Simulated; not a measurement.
Hf$_{2}$Ge (space group I4/mcm)

```yaml
crystal:
  lattice:
    - [-3.30044, 3.30044, 2.64334]
    - [3.30044, -3.30044, 2.64334]
    - [3.30044, 3.30044, -2.64334]
  atoms:
    - { symbol: Hf, position: [0.84469, 0.65531, 0.50000] }
    - { symbol: Hf, position: [0.15531, 0.34469, 0.50000] }
    - { symbol: Hf, position: [0.65531, 0.15531, 0.81061] }
    - { symbol: Hf, position: [0.34469, 0.84469, 0.18939] }
    - { symbol: Ge, position: [0.75000, 0.75000, 0.00000] }
    - { symbol: Ge, position: [0.25000, 0.25000, 0.00000] }
```

Two coordinates are scanned: the volume, and the ratio of the stretch along z (the conventional c axis) to the stretch across it. Atoms keep their fractional coordinates.

Computed with r2SCAN (plane waves to 500 eV, PAW, scalar-relativistic). k mesh 11×11×11 (Γ-centred), Fermi-Dirac smearing 0.05 eV. Stress and pressure are positive under compression. As the atoms are clamped, bonds stretch with the cell, which overstates energies and stresses. With partly filled bands, the response to shear is sensitive to the k mesh, so small differences along c/a are uncertain. Hf2Ge is run without spin polarisation. Hf2Ge was relaxed with its symmetry unable to fall. Spin-orbit coupling is left out, though Hf is heavy. This structure of Hf2Ge comes from the Materials Project and wasn't matched to a measured cell, so whether it has been observed is unchecked.

At one point of the scan the stress tensor (GPa) is:

```
   -5.1      0.0      0.0
    0.0     -5.1      0.0
    0.0      0.0     -5.1
```

Task: Which point is it?
A. V/V₀ = 1.040, (c/a)/(c/a)₀ = 1.020
B. V/V₀ = 1.040, (c/a)/(c/a)₀ = 0.980
C. V/V₀ = 1.040, (c/a)/(c/a)₀ = 1.040
D. V/V₀ = 1.040, (c/a)/(c/a)₀ = 1.000

Result: D, V/V₀ = 1.040, (c/a)/(c/a)₀ = 1.000

(Under strain, the slope of the energy per volume gives the stress and its curvature an elastic modulus.)
